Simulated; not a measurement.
Li2NiO2 in space group P-3m1 (No. 164; Li on 2d, Ni on 1b, O on 2d) under volume change, DFT-PBE with PAW potentials, shape and atoms relaxed at each volume.

```
V (Å³/atom)  E − E(relaxed) (meV/atom)  P (GPa)
-----------  -------------------------  -------
7.794                             29.1    13.25
8.051                             12.2     8.06
8.308                              2.9     3.67
8.565                              0.0     0.02
8.822                              2.5    -3.01
9.079                              9.2    -5.33
9.336                             19.2    -6.93
```

Task: What does a third-order Birch–Murnaghan fit give for V₀, B₀ and B′?

Result: V₀ = 8.57 Å³/atom, B₀ = 107 GPa, B′ = 6.0.

The first step of the workflow began from a Materials Project structure, measured or hypothetical; the Crystallography Open Database copy checked does not list it. COD files the formula under space group No. 71, so this cell is another polymorph or a model. Its standing as an ambient phase is unchecked. The cell was relaxed with PBE under the symmetry of its start; its stability against distortions is not shown here. The final state is ferromagnetic, chosen from 5 collinear starts compared on coarse meshes (ties went to the first, and starts can fall back to one state), not a proven ground state. No Hubbard U is applied.

Potentials: the later of the program's two PAW sets.
